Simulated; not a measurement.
# Formation energy of ThBr2 (fluorite structure)

Method: PBEsol, scalar-relativistic; no spin polarisation; PAW, 420 eV, 8×8×8 k-mesh, Gaussian smearing of 0.05 eV. The datasets are the program's generated set soft_2.

The structure was built from a prototype; whether the compound forms in it isn't claimed.

The structure is cubic, space group Fm-3m (No. 225). The conventional cell has a = 6.993 Å, b = 6.993 Å, c = 6.993 Å, α = 90.00°, β = 90.00°, γ = 90.00°. Th (site symmetry m-3m) is surrounded by 8 Br at 3.03 Å. Br (site symmetry -43m) has 4 Th at 3.03 Å as nearest neighbours. (Neighbours are counted to 15 % beyond the shortest distance.)

The elements were computed in their standard states with the same datasets, cutoff and functional (metals past bismuth relaxed, though not below 94.5 % of their measured volumes, the rest of the way estimated from pressure and bulk modulus). Total energies depend on the potentials used, so only differences within one code and one set of settings carry meaning.

Energy of the relaxed cell (3 atoms, smearing extrapolated to zero): -18531.938 eV. Elements, in eV/atom: Th -13056.138, Br -2736.473.

Question: What is the formation energy?

Answer: [-18531.938 − (1 × -13056.138 + 2 × -2736.473)] / 3 = -0.95 eV/atom, or -92 kJ per mole of atoms.

The value is for 0 K, without zero-point energy. Uncorrected semilocal values for oxides, chalcogenides and halides often miss by tenths of an eV an atom. A negative value shows stability against the elements alone, not against other compounds or structures.

A formal count (Th⁴⁺, Br⁻) leaves 2 electrons a formula unit beyond the anions' closed shells. They go into the bands above the anion p states, which fits the metal found.

No spin–orbit coupling, a notable omission for heavy elements. Compounds of this kind are often insulators, so the metal found may come from the functional, which lacks a U or exact exchange, or from the structure.

Time and hardware: 5 of the runs behind this (PBEsol single point; inputs of 3 atoms) took 0.84 to 3.4 s of wall time each (median 0.92 s), on 4 threads (processor not recorded). Launch command: `dft run input.yaml --threads 4 --pin off --max-ram 4096MiB --backend cpu --events-out ev --progress --plain --runs-dir out`. The program was a development build.
